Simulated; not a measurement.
# Is this Al3Ga structure a true minimum?

The cell was found from a structure generator's guess, not taken from experiment.

The calculation used DFT PBE, scalar-relativistic, plane waves, PAW. Cutoff 420 eV; k points 12×12×16 on the computed 4-atom cell (Γ-centred); Gaussian smearing, width 0.10 eV; no spin polarisation.

The cell below (4 atoms, space group P6/mmm (No. 191)) is relaxed within its symmetry.

```
Al Ga
1.0
     5.56985    0.00000    0.00000
    -2.78492    4.82363    0.00000
     0.00000    0.00000    2.79925
Al Ga
3 1
Direct
  0.50000 0.50000 0.50000
  0.50000 0.00000 0.50000
  0.00000 0.50000 0.50000
  0.00000 0.00000 0.50000
```

For the test a repeat of it with 8 atoms (edges 2.80, 5.57, 9.65 Å) was strained at random (σ = 1.5 % a component), the atoms were moved at random (σ = 0.05 Å), and all was relaxed again on a coarse 8×4×2 mesh (in the run’s order of axes) with 0.20 eV smearing, with no symmetry imposed.

Task: Does it come back?

Result: It doesn't return. The energy falls by 146 meV/atom on that mesh, the volume changes by -9.8 %, and the end has space group P-1 (No. 2) at a loose tolerance. Relaxed again on a 16×10×10 mesh with 0.10 eV smearing, the new structure lies 147 meV/atom below the first (mesh in the axes of the run's cell; the cell below is made exact in the group named). Space group Cmmm (No. 65), orthorhombic, a = 5.738 Å, b = 8.210 Å, c = 2.869 Å. Al on a site of symmetry 2/m has 8 Al at 2.87–2.89 Å and 4 Ga at 2.89 Å; Al on a site of symmetry mmm is surrounded by 10 Al at 2.87–2.89 Å and 2 Ga at 2.87 Å; around Ga lie 2 Ga at 2.87 Å and 10 Al at 2.87–2.89 Å.

```
Al Ga
1.0
     2.86905   -4.10478    0.00000
     2.86905    4.10478    0.00000
     0.00000    0.00000    2.86890
Al Ga
3 1
Direct
  0.00000 0.50000 0.50000
  0.50000 0.50000 0.00000
  0.50000 0.00000 0.50000
  0.00000 0.00000 0.00000
```

Wall times, where recorded: PBE single point (8 atoms), 5.3 s; PBE cell relaxation (3 runs, 4 to 8 atoms), 39 s to 7.6 min each. They ran on one thread of Intel Xeon 6975P-C (Granite Rapids). Launch command: `dft run input.yaml --threads 1 --pin off --max-ram 2560MiB --backend cpu --events-out ev --progress --plain --runs-dir out`. Each time covers all that its run computed. The hosts were shared, and the program was a development build.
